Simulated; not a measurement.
Given:

Ni₂Si (Co2Si type, space group Pnma)

```xyz
12
Lattice="5.0210 0.0000 0.0000 0.0000 3.7309 0.0000 0.0000 0.0000 7.0762" Properties=species:S:1:pos:R:3 pbc="T T T"
Ni     2.7144     0.9327     5.6329
Ni     0.2039     0.9327     4.9814
Ni     2.3066     2.7982     1.4433
Ni     4.8172     2.7982     2.0948
Ni     0.8510     0.9327     0.4270
Ni     3.3615     0.9327     3.1111
Ni     4.1700     2.7982     6.6492
Ni     1.6595     2.7982     3.9651
Si     3.5802     0.9327     0.8109
Si     1.0696     0.9327     2.7272
Si     1.4409     2.7982     6.2653
Si     3.9514     2.7982     4.3491
```

The volume is varied about the relaxed value V₀ at fixed cell shape. The atoms relax within the cell's symmetry.

Calculation: PBE (plane waves to 420 eV, PAW, scalar-relativistic). k mesh 8×10×6 (Γ-centred), Fermi-Dirac smearing 0.05 eV. E stands for the smeared free energy. Compression counts positive. With the shape held, the modulus is that of even scaling; a crystal free to change shape is softer. Ni2Si is run without spin polarisation. Ni2Si was relaxed with its symmetry unable to fall. Relaxed Ni2Si has the space group of a phase filed in the COD or a table of measured cells, and wasn't matched to it further. The PAW data are the program's earlier set. ΔE is measured from the relaxed starting cell.

The scan covers V/V₀ from 0.940 to 1.060 in 11 points.

Question: What pressure does the cell carry at V/V₀ = 0.940?

Answer: 14.1 GPa.

Question: What is ΔE at V/V₀ = 0.940?

Answer: 27 meV/atom.

Question: What is ΔE at V/V₀ = 1.060?

Answer: 22 meV/atom.

(Under strain, the slope of the energy per volume gives the stress and its curvature an elastic modulus.)
